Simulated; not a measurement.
GeMo₂C in space group P6_3/mmc (No. 194; Ge on 2d, Mo on 4f, C on 2a) under volume change, plane-wave PAW PBEsol, shape and atoms relaxed at each volume.

```csv
V (Å³/atom),E − E(relaxed) (meV/atom),P (GPa)
11.861,89.8,26.81
12.252,37.6,16.29
12.643,8.9,7.46
13.034,0.0,-0.01
13.425,7.9,-6.30
13.816,___,___
14.207,___,___
```

### Question
Complete the blanks.

### Answer

- 13.816, E − E(relaxed) (meV/atom): 29.9
- 13.816, P (GPa): -11.58
- 14.207, E − E(relaxed) (meV/atom): 63.7
- 14.207, P (GPa): -16.00

### Question
What does a third-order Birch–Murnaghan fit give for V₀, B₀ and B′?

### Answer
V₀ = 13.03 Å³/atom, B₀ = 228 GPa, B′ = 4.7.

The start of the workflow was typed in or built on a structure type; neither database checked (COD, Materials Project) lists it. Whether it is the stable phase at ambient conditions was not checked. The PBEsol relaxation kept the symmetry of its start; its stability against distortions is not shown here. The run is not spin-polarised.

Potentials: the earlier of the program's two PAW sets. The files were generated under PBE; for other functionals the program regenerates the frozen cores, and for LDA and PBEsol the local potential too.
